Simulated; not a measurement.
One stationary structure of GaN. Space group Fm-3m (No. 225), rock salt type. Method: PBE (plane waves to 420 eV, PAW, scalar-relativistic).

```cif
data_GaN
_chemical_formula_sum 'Ga1 N1'
_space_group_name_H-M_alt 'P 1'
_space_group_IT_number 1
_cell_length_a 3.01822
_cell_length_b 3.01822
_cell_length_c 3.01822
_cell_angle_alpha 60.000
_cell_angle_beta 60.000
_cell_angle_gamma 60.000
loop_
_space_group_symop_operation_xyz
  'x, y, z'
loop_
_atom_site_label
_atom_site_type_symbol
_atom_site_fract_x
_atom_site_fract_y
_atom_site_fract_z
_atom_site_occupancy
Ga1 Ga 0.50000 0.50000 0.50000 1
N1 N 0.00000 0.00000 0.00000 1
```

### Question
What band gap does PBE give?

### Answer
0.41 eV, indirect (valence top at 52 % of the way from K to Γ, conduction bottom at X) (no spin-orbit coupling).

### Question
Give the smallest direct gap at the level PBE.

### Answer
2.38 eV at Γ.

No spin polarisation in the result.

The run could not lose the symmetry of its start.

The relaxed structure has the type that GaN is known to take under pressure; here it was relaxed at zero pressure, from a generated start.
